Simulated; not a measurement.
A generated cell, not matched to a known phase here, of LiOsF3: R-3c, hexagonal axes (No. 167), hR10; a = 5.607 Å, b = 5.607 Å, c = 11.728 Å, α = 90.00°, β = 90.00°, γ = 120.00°; Li 6a (0.000, 0.000, 0.250); Os 6b (0.000, 0.000, 0.000); F 18e (0.341, 0.341, 0.250). Method: PBEsol (plane waves to 420 eV, PAW, scalar-relativistic). Element references, the lowest calculated here: Li (Fm-3m, not the ambient form), Os (P6₃/mmc), F (R-3m, a generated molecular cell); gases are represented by their molecular solids.

### Question
Predict the formation energy of this R-3c form of LiOsF3 from the elements from PBEsol.

### Answer
-1.28 eV/atom.

A lower structure of this composition may exist, and whether it forms at all is not checked here.

Static energies, no anion corrections, no zero-point energy. Values are rounded to 0.01 eV/atom. Not shown to be the ambient phase of their composition (a lower form may be missing, and a cell relaxed within its start's symmetry can be a saddle point): LiOsF3 (R-3c). Spin-orbit coupling is missing from these energies, which matters for elements this heavy. The compounds carry no spin polarisation.
